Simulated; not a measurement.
In PBEsol (plane waves, PAW), ZnInGaO₄ in the trigonal phase (R3m; Pearson symbol hR7) relaxes to a = 3.315 Å, c = 25.752 Å. In has 6 nearest neighbours from 2.19 Å (octahedral); Ga has 5 nearest neighbours from 1.91 Å (trigonal bipyramidal). Its formation energy from the elements is -1.66 eV/atom, with no fitted shifts.

The Kohn–Sham gap is 1.17 eV (direct). The valence maximum lies at Γ and the conduction minimum at Γ. HSE06 on the same cell gives 2.98 eV. Gap from PBEsol with spin–orbit coupling: 1.15 eV. The electron mass is 0.18, 0.19, 0.19 mₑ (principal values).

The bulk modulus is 171 GPa. The relaxed-ion elastic constants in GPa are C11 = 251, C12 = 140, C13 = 125, C14 = -8.6, C33 = 258, C44 = 60.8. The elastic constants imply a Debye temperature near 450 K. Perturbation theory gives ε∞ = 4.63 (xx = yy), 4.61 (zz). Letting the ions move raises it to ε0 = 10.2 (xx = yy), 14.2 (zz). Born charges are Zn +2.19, In +3.20, Ga +3.04, O -2.12 to -2.08 e. Without the LO–TO term the highest mode at Γ lies at 625 cm⁻¹.

The PBEsol relaxation kept the symmetry of its start. The references are the lowest solids computed at this level, not always the standard phases (solids in place of the gases). Spin–orbit coupling is left out wherever it is not named.

Potentials: the earlier of the program's two PAW sets. The files were generated under PBE; for other functionals the program regenerates the frozen cores, and for LDA and PBEsol the local potential too.
